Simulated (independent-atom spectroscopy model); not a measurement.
**X-ray reflectivity of Al / MoSe₂ / MgO**

Calculated: specular X-ray reflectivity by Parratt recursion with Névot-Croce roughness and Henke factors; no beam divergence or background; θ is the grazing angle of incidence, not 2θ. Photon energy 10000 eV; layers from the top.

```
layer  density (g/cm³)  thickness (nm)  roughness of its top (nm)
   Al             2.57             4.4                       0.86
MoSe₂             6.83            2.02                       0.67
  MgO             3.58       substrate                       0.67
```

(θ (°), log₁₀ R): (0.100, -0.01), (0.150, -0.01), (0.200, -0.03), (0.250, -0.74), (0.300, -1.26), (0.350, -1.71), (0.400, -2.17), (0.450, -2.64), (0.500, -3.03), (0.550, -3.11), (0.600, -3.03), (0.650, -2.98), (0.700, -2.99), (0.750, -3.05), (0.800, -3.15), (0.850, -3.29), (0.900, -3.47), (0.950, -3.69), (1.000, -3.93), (1.050, -4.21), (1.100, -4.49), (1.150, -4.76), (1.200, -4.95), (1.250, -5.08), (1.300, -5.18), (1.350, -5.29), (1.400, -5.43), (1.450, -5.60), (1.500, -5.82), (1.550, -6.08), (1.600, -6.38), (1.650, -6.72), (1.700, -7.08), (1.750, -7.40), (1.800, -7.62), (1.850, -7.73), (1.900, -7.79), (1.950, -7.85), (2.000, -7.90), (2.050, -7.95)

The reflectivity stays below one half from 0.25° on. Away from its ends the grid shows 1 minimum deeper than 0.02 in log₁₀ R, and log₁₀ R is -8.0 at 2.05°.
